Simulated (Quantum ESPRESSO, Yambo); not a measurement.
# LiOH: DFT and GW levels

```
CELL_PARAMETERS angstrom
      4.08811     0.00000     0.00000
      0.00000     2.47848     2.47811
      0.00000    -2.47848     2.47811
ATOMIC_POSITIONS crystal
  H  0.05837 0.44574 0.94574
  H  0.94163 0.94574 0.44574
  Li 0.50000 0.44651 0.44651
  Li 0.50000 0.94651 0.94651
  O  0.29397 0.44661 0.94661
  O  0.70603 0.94661 0.44661
```

Cell and atoms were relaxed with PBE+D3(BJ) from Materials Project entry mp-23856, within its symmetry.

Starting point: norm-conserving PBEsol (Quantum ESPRESSO, 84 Ry, without SOC). G0W0 in Yambo: 4×4×4 Γ-centred k mesh, bands 3 to 96 and a 8 Ry block in the screening, 96 bands in G with the Bruneval-Gonze terminator, plasmon pole fitted at 27.2 eV.

- PBEsol gap along the band path = 4.24 eV
- PBEsol gap between the mesh's edge points (Γ → Γ) = 4.24 eV
- G0W0 gap between the same points = 7.36 eV

```tsv
k point	band	E PBEsol (eV)	E QP (eV)	shift (eV)	Z
Γ	VB	0.00	-1.91	-1.91	0.81
Γ	CB	4.24	5.45	1.21	0.87
(0, 0, -0.5)	VB	-0.72	-2.77	-2.04	0.81
(0, 0, -0.5)	CB	7.11	8.67	1.56	0.85
(0, -0.5, -0.5)	VB	-0.39	-2.40	-2.01	0.81
(0, -0.5, -0.5)	CB	6.27	7.56	1.29	0.87
(-0.5, 0, 0)	VB	-0.35	-2.37	-2.02	0.81
(-0.5, 0, 0)	CB	5.49	6.92	1.43	0.86
(-0.5, 0, -0.5)	VB	-0.67	-2.71	-2.04	0.81
(-0.5, 0, -0.5)	CB	7.91	9.46	1.55	0.86
(-0.5, -0.5, -0.5)	VB	-1.14	-3.32	-2.18	0.81
(-0.5, -0.5, -0.5)	CB	9.06	10.64	1.57	0.85
```

Energies count from the PBEsol valence-band maximum.

Convergence of the G0W0 settings was not tested.

The structure is a Materials Project entry; no match was found in the copy of COD used, and its stability was not checked.
